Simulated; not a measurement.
Input and command of a plane-wave DFT calculation:

```yaml
crystal:
  lattice:
    - [2.5532461026, -5.38409525, 0.0]
    - [2.5532461026, 5.38409525, 0.0]
    - [0.0, 0.0, 3.1024409564]
  atoms:
    - { symbol: Li, position: [0.6110895085, 0.3889104915, 0.25] }
    - { symbol: Li, position: [0.3889104915, 0.6110895085, 0.75] }
    - { symbol: Mg, position: [0.8745320264, 0.1254679736, 0.25] }
    - { symbol: Mg, position: [0.1254679736, 0.8745320264, 0.75] }
basis:
  ecutwfc: 420
kpoints:
  mp_grid: { grid: [10, 10, 14] }
hamiltonian:
  xc: pbe
scf:
  occupations: { method: gaussian, width: 0.1 }
output:
  forces: true
  stress: true
  eigenvalues: true
relax:
  adjacent_minimum: "off"
  f_tol: 0.01
  max_steps: 80
  cell: { stress_tol: 0.05 }
```

```bash
dft run input.yaml --threads 1 --pin off --max-ram 2560MiB --backend cpu --events-out ev --progress --plain --runs-dir out
```

Processor: Intel(R) Xeon(R) 6975P-C (Granite Rapids), 1 thread, on a host shared with other jobs.

Task: Estimate time, memory and problem size.

Result: About 40 s on 1 thread of Intel(R) Xeon(R) 6975P-C (Granite Rapids) (shared host), peak memory 0.61 GiB. It solves 17 bands at 248 k points (the mesh reduced by the symmetry that the task leaves, which can be less than the crystal's) with about 1647 plane waves (on the last cell), in 23 SCF iterations over 5 ionic steps.
